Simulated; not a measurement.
LiHS in space group Ama2 (No. 40; Li on 4a, S on 4b, H on 4b) at seven volumes, LDA (plane waves, PAW), shape and atoms relaxed at each. One row is withheld.

```tsv
V (Å³/atom)	P (GPa)	gap on the k-mesh (eV)
12.998	2.88	3.06
13.427	1.77	3.05
13.855	0.88	3.01
14.284	0.00	3.04
14.712	-0.74	3.07
15.141	-1.39	3.09
15.569	?	?
```

**Question.** Fit the shown pressures and predict the withheld one.

**Answer.** P = (3/2)B₀(x^(7/2) − x^(5/2))[1 + (3/4)(B′ − 4)(x − 1)] with x = (V₀/V)^(2/3). Least squares on the six rows gives V₀ = 14.288 Å³/atom, B₀ = 26.3 GPa, B′ = 3.08. At V = 15.569, x = 0.9444 and P = -1.98 GPa. The run itself gave -1.94 GPa.

**Question.** Do the same for the gap.

**Answer.** A parabola in y = ln(V/V₀) gives E_g = 3.04 + (0.5)y + (8)y² eV; at y = 0.0859 that is 3.14 eV. The run gave 3.10 eV, so the parabola overshoots outside its fitted range. The relaxed cell also changes shape abruptly on compression: half the b and c axes measure 2.68 and 2.63 Å at 13.855 Å³/atom, but 2.72 and 2.52 Å at 13.427. Both fits run across this change, so B₀ and B′ are also effective values, not those of one smoothly compressed structure.

The workflow started from an entry of the Crystallography Open Database (COD), which files this formula under 3 space groups. Its standing as an ambient phase is unchecked. The LDA relaxation kept the symmetry of its start. At this level the phase is dynamically unstable (imaginary phonons).

Potentials: the later of the program's two PAW sets.
